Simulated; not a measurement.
Calculated with an electronic-structure code: EuCd₂, relaxation

Launch command:

```bash
dft run input.yaml --threads 2 --pin off --max-ram 4096MiB --backend cpu --events-out ev --progress --plain --runs-dir out
```

input.yaml:

```yaml
crystal:
  lattice:
    - [5.12171731, 8.87107239, 0.0]
    - [-2.56085865, 4.43553619, 0.0]
    - [0.0, 0.0, 3.55711969]
  atoms:
    - { symbol: Eu, position: [0.0, 0.0, 0.0] }
    - { symbol: Eu, position: [0.5, 0.0, 0.0] }
    - { symbol: Cd, position: [0.16665, 0.3334, 0.43] }
    - { symbol: Cd, position: [0.66665, 0.3334, 0.43] }
    - { symbol: Cd, position: [0.33335, 0.6666, 0.57] }
    - { symbol: Cd, position: [0.83335, 0.6666, 0.57] }
kpoints:
  mp_grid: { grid: [2, 4, 5], shift: [0, 0, 0] }
magnetization:
  spin_polarized: true
scf:
  occupations: { method: gaussian, width: 0.0134 }
  lower_state_search: "off"
hamiltonian:
  pseudopotentials: { kind: paw }
  xc: pbe
basis:
  ecutwfc: 420
  fft_grid_basis: typed
relax:
  max_steps: 80
  cell: { p_target: 0.0 }
  f_tol: 0.03
output:
  forces: true
  stress: true
  eigenvalues: true
  bader: true
  populations: true
  elf: true
  write_potential: true
  volumetric_format: npy
  dos:
    e_range: [-12, 8]
    de: 0.05
    projected: { site_lists: { Cd: [Cd], Eu: [Eu] } }
  write_density: true
checkpoint:
  read: saved_state
```

Origin of the cell: a known structure type with other elements, at an estimated volume, so it need not be a known compound.

The saved state is a converged single point of the same cell, with its larger moments on Eu1 up, Eu2 up.

Excerpt of the output:

```
SCF iter   1: F=—  HF=-50551.799120 eV  Δρ=8.28e-3  dr2=7.17e-3  dr2_m=8.85e-2  M=14.305 μB ∫|m|=14.439 μB
SCF iter   2: F=—  HF=-50552.122538 eV  Δρ=6.07e-3  dr2=8.40e-3  dr2_m=4.45e-2  M=14.300 μB ∫|m|=14.406 μB
SCF iter   3: F=—  HF=-50552.418689 eV  Δρ=4.75e-3  dr2=2.02e-2  dr2_m=1.78e-2  M=14.333 μB ∫|m|=14.467 μB
SCF iter   4: F=—  HF=-50552.576360 eV  Δρ=1.70e-4  dr2=1.16e-4  dr2_m=1.69e-5  M=14.303 μB ∫|m|=14.424 μB  defer=6
SCF iter   5: F=—  HF=-50552.576513 eV  Δρ=1.24e-4  dr2=5.93e-5  dr2_m=6.38e-6  M=14.303 μB ∫|m|=14.424 μB  defer=7
SCF iter   6: F=—  HF=-50552.580909 eV  Δρ=1.04e-4  dr2=1.61e-5  dr2_m=4.19e-6  M=14.304 μB ∫|m|=14.427 μB  defer=7
SCF iter   7: F=—  HF=-50552.580911 eV  Δρ=3.34e-5  dr2=1.96e-6  dr2_m=4.02e-7  M=14.303 μB ∫|m|=14.426 μB  defer=7
SCF iter   8: F=—  HF=-50552.580911 eV  Δρ=8.74e-6  dr2=1.62e-7  dr2_m=3.55e-8  M=14.303 μB ∫|m|=14.426 μB  defer=7
SCF iter   9: F=-50552.580911 eV  HF=-50552.580911 eV  Δρ=2.34e-6  dr2=1.18e-8  dr2_m=2.96e-9  M=14.303 μB ∫|m|=14.426 μB
relax step   1: F+E_penalty+E_count = -50552.580911 eV  Δ(F+E_penalty+E_count) = +0.000e0 eV  max|allowed force component| = 4.065e-1 eV/Å  Δτ_max = 0.0000 Å  P = +0.285 GPa  Ω = 161.618 Å³ […]
relax step   2: F+E_penalty+E_count = -50552.774647 eV  Δ(F+E_penalty+E_count) = -1.937e-1 eV  max|allowed force component| = 8.829e-2 eV/Å  Δτ_max = 0.1956 Å  P = -0.536 GPa  Ω = 164.627 Å³ […]
relax step   3: F+E_penalty+E_count = -50552.790998 eV  Δ(F+E_penalty+E_count) = -1.635e-2 eV  max|allowed force component| = 4.850e-3 eV/Å  Δτ_max = 0.0559 Å  P = +0.176 GPa  Ω = 162.369 Å³ […]
relax step   4: F+E_penalty+E_count = -50552.791578 eV  Δ(F+E_penalty+E_count) = -5.796e-4 eV  max|allowed force component| = 3.950e-3 eV/Å  Δτ_max = 0.0005 Å  P = +0.196 GPa  Ω = 162.352 Å³ […]
relax step   5: F+E_penalty+E_count = -50552.801563 eV  Δ(F+E_penalty+E_count) = -9.986e-3 eV  max|allowed force component| = 4.011e-3 eV/Å  Δτ_max = 0.0002 Å  P = +0.176 GPa  Ω = 163.491 Å³ […]
relax step   6: F+E_penalty+E_count = -50552.793737 eV  Δ(F+E_penalty+E_count) = +7.827e-3 eV  max|allowed force component| = 2.896e-4 eV/Å  Δτ_max = 0.0025 Å  P = -0.076 GPa  Ω = 167.834 Å³ […]
relax step   7: F+E_penalty+E_count = -50552.804617 eV  Δ(F+E_penalty+E_count) = -3.054e-3 eV  max|allowed force component| = 2.493e-4 eV/Å  Δτ_max = 0.0022 Å  P = -0.027 GPa  Ω = 165.689 Å³ […]
relax step   8: F+E_penalty+E_count = -50552.806680 eV  Δ(F+E_penalty+E_count) = -2.063e-3 eV  max|allowed force component| = 7.676e-5 eV/Å  Δτ_max = 0.0001 Å  P = -0.008 GPa  Ω = 164.865 Å³ […]
relax step   9: F+E_penalty+E_count = -50552.806977 eV  Δ(F+E_penalty+E_count) = -2.966e-4 eV  max|allowed force component| = 1.936e-5 eV/Å  Δτ_max = 0.0000 Å  P = -0.005 GPa  Ω = 165.075 Å³ […]
relax step  10: F+E_penalty+E_count = -50552.808265 eV  Δ(F+E_penalty+E_count) = -1.288e-3 eV  max|allowed force component| = 1.897e-5 eV/Å  Δτ_max = 0.0000 Å  P = -0.007 GPa  Ω = 165.075 Å³  stress off target by 1.69e-2 GPa […]
SCF 10 converged in 8 iterations: F = -50552.808265 eV  dr2 = 4.04e-12
basis re-selected at this cell: Δ(F+E_penalty+E_count) = -1.288e-3 eV, ΔP = -0.002 GPa vs the last step (what re-selecting the basis moved, of the pressure what is left beyond the Pulay corre […]
SCF converged after 8 iterations
Magnetization: 15.0500 μB (64.5250 up, 49.4750 down)
Absolute magnetization: 15.0539 μB (∫|ρ↑−ρ↓|, with the PAW one-centre terms)
Spin contamination: 0.0259 ħ² per cell (⟨S²⟩ above its minimum at these occupations)
Per-site moments (μB) at R_I (Å): [(6.958943, 1.430905), (6.958943, 1.430905), (0.043456, 1.216749), (0.043456, 1.216749), (0.043456, 1.216749), (0.043456, 1.216749)]
Free energy (F): -50552.808265 eV
Harris-Foulkes:  -50552.808265 eV  (|F-HF|=1.46e-11)
Internal energy: -50552.807362 eV  (E = F + TS)
E sigma→0 (E₀):  -50552.807813 eV
Entropy (-TS):   -0.000903 eV (-0.151 meV/atom)
Fermi energy:    12.132485 eV
--- Per-component energies (eV) ---
  E_band       = -1739.922489
  E_kinetic    = 2725.140109
  E_local      = -17040.831896  (includes V_loc(G=0)·N_el)
  E_nonlocal   = 1065.706663
  E_hartree    = 7697.803697
  E_xc         = -1065.682726
  E_vxc        = -1297.868605  (∫ρ·V_xc dr)
  E_paw        = -29097.597875  (= ΣΔE_a)
  E_vpaw       = -2587.676119  (= ΣTr[D̂ρ^β])
  E_aug_tail   = 0.000056  (compensation charges beyond the density's cutoff)
  E_ewald      = -14837.345389
  E_smearing   = -0.000903  (= −TS)
  Σ components = -50552.808265   (vs F -50552.808265, Δ=0.00e0)
--- Forces (eV/Å), atoms counted from 1 ---
  atom   1  Eu     0.000000     0.000000     0.000000
  atom   2  Eu    -0.000000     0.000000     0.000000
  atom   3  Cd     0.000019    -0.000011     0.000003
  atom   4  Cd     0.000019    -0.000011     0.000003
  atom   5  Cd    -0.000019     0.000011    -0.000003
  atom   6  Cd    -0.000019     0.000011    -0.000003
  max |Σ_I F_I| component: 0.0 eV/Å
--- Stress (GPa, compression-positive) ---
       -0.002245      -0.000330       0.000636
       -0.000330      -0.002632      -0.000379
        0.000636      -0.000379      -0.016845
  P = ⅓ Tr σ = -0.0072 GPa (-0.072 kbar)
--- Relaxed structure (9 steps of the walk, 8 accepted, 1 SCFs on fresh bases) ---
  F+E_penalty+E_count = -50552.808265 eV   max|allowed force component| = 1.897e-5 eV/Å   (the final SCF, on the basis selected at the relaxed cell)
  cell:  # Å, volume = 165.0752 Å³
    - [5.109116, 8.849250, 2.823e-6]
    - [-2.554465, 4.424571, 9.138e-5]
    - [-6.248e-5, 3.721e-5, 3.651239]
  atoms:
    - { symbol: Eu, position: [0.0, 0.0, 0.0] }
    - { symbol: Eu, position: [0.5, -1.641e-17, 0.0] }
    - { symbol: Cd, position: [0.166666, 0.333335, 0.499999] }
    - { symbol: Cd, position: [0.666666, 0.333335, 0.499999] }
    - { symbol: Cd, position: [0.333334, 0.666665, 0.500001] }
    - { symbol: Cd, position: [0.833334, 0.666665, 0.500001] }
--- Löwdin populations: 6 sites ---
  site symbol       q [e]    m [muB]
     0     Eu     18.0349     7.3664
     1     Eu     18.0349     7.3664
     2     Cd     19.1137    -0.0182
     3     Cd     19.1137    -0.0182
     4     Cd     19.1137    -0.0182
     5     Cd     19.1137    -0.0182
  spilling = 0.012940 (of n_electrons = 114.000000)
--- Bader charges: 6 sites ---
  site symbol  charge [e]  shift [e]    m [muB]
     0     Eu      1.0955     0.0000     7.0837
     1     Eu      1.0955     0.0000     7.0837
     2     Cd     -0.5478     0.0000     0.2206
     3     Cd     -0.5478     0.0000     0.2206
     4     Cd     -0.5478     0.0000     0.2206
     5     Cd     -0.5478     0.0000     0.2206
  estimated error of the sums over rays = 2.5e-4 e
```

The starting structure.

Space group P-3m1 (No. 164); the run's cell has a = 10.243 Å, b = 5.122 Å, c = 3.557 Å, α = 90.00°, β = 90.00°, γ = 60.00°. Shortest distances: Cd–Cd 3.00 Å, Cd–Eu 3.33 Å, Eu–Eu 3.56 Å.

After:

Space group P6/mmm (No. 191); the run's cell has a = 10.218 Å, b = 5.109 Å, c = 3.651 Å, α = 90.00°, β = 90.00°, γ = 60.00°. Shortest distances: Cd–Cd 2.95 Å, Cd–Eu 3.47 Å.

| Item | Value |
| --- | --- |
| Free energy lowered by | 37.9 meV/atom |
| Volume change | 2.14 % |
| Final pressure | -0.01 GPa |
| Relaxation steps listed | 10 |
| Site moments at the end (small spheres, which read low) | Eu1 +7.0, Eu2 +7.0 μB |
| Total moment | 15.05 μB |

Caveats: f shells without a U or exact exchange are poorly placed; no spin-orbit coupling, though heavy elements are present; the k mesh is coarse if the cell is a metal; the relaxation held the start's symmetry, so the end may be a saddle point.

Time: 5 min on 2 threads of Arm Neoverse V1, on a shared host, peak memory 0.72 GiB, from a saved density.
